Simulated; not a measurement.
YN:
```xyz
2
Lattice="0.0000 2.4479 2.4479 2.4479 0.0000 2.4479 2.4479 2.4479 0.0000" Properties=species:S:1:pos:R:3 pbc="T T T"
Y      0.0000     0.0000     0.0000
N      2.4479     2.4479     2.4479
```

Relaxed with r²SCAN. Special points in fractions of this cell's reciprocal vectors: Γ (0.000, 0.000, 0.000); X (0.500, 0.000, 0.500); U (0.625, 0.250, 0.625); K (0.375, 0.375, 0.750); L (0.500, 0.500, 0.500); W (0.500, 0.250, 0.750).

Task: List the band energies nearest the valence-band maximum at these points for DFT-r²SCAN with PAW potentials.

Result: In eV from the valence-band maximum; about four levels below and three above (degenerate sets whole), none deeper than 8.9 eV; points with the same levels are listed once.

| k | below | above |
|---|---|---|
| Γ | 0.00 0.00 0.00 | 3.55 3.55 3.55 |
| X | -1.53 -0.40 -0.40 | 0.58 7.31 7.73 |
| U | -2.17 -1.60 -1.34 | 2.86 6.78 7.50 |
| L | -4.05 -2.28 -2.28 | 6.21 6.85 6.85 |
| W | -2.18 -1.53 -1.53 | 4.44 4.44 7.78 |

Space group Fm-3m (rock salt). The r²SCAN relaxation kept the symmetry of its start. No spin polarisation was allowed. Spin–orbit coupling is left out wherever it is not named.

Potentials: the later of the program's two PAW sets.
